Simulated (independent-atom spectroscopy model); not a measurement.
# Electron backscattering and penetration of Y₁₀Cd₃Ni

Material: Y₁₀Cd₃Ni, density 5.425 g/cm³ (from a DFT-relaxed cell). Monte Carlo simulation with 6000 electron tracks, free-atom Dirac elastic cross sections and the Joy-Luo stopping power; no straggling, secondaries or channelling.

Beam tilt 45° from the normal.

| beam (keV) | backscatter coefficient | mean exit energy / beam energy | depth holding 99 % of tracks (nm) | median deposition depth (nm) | radius holding 90 % of exits (nm) |
| --- | --- | --- | --- | --- | --- |
| 5 | 0.46 | 0.74 | 180 | 50 | 100 |
| 15 | 0.47 | 0.77 | 1000 | 290 | 570 |
| 50 | 0.48 | 0.77 | 7500 | 2100 | 4300 |

Run: 2.6 s of CPU time on 1 thread of Intel(R) Xeon(R) Processor @ 2.60GHz (shared host), peak memory 0.87 GiB.
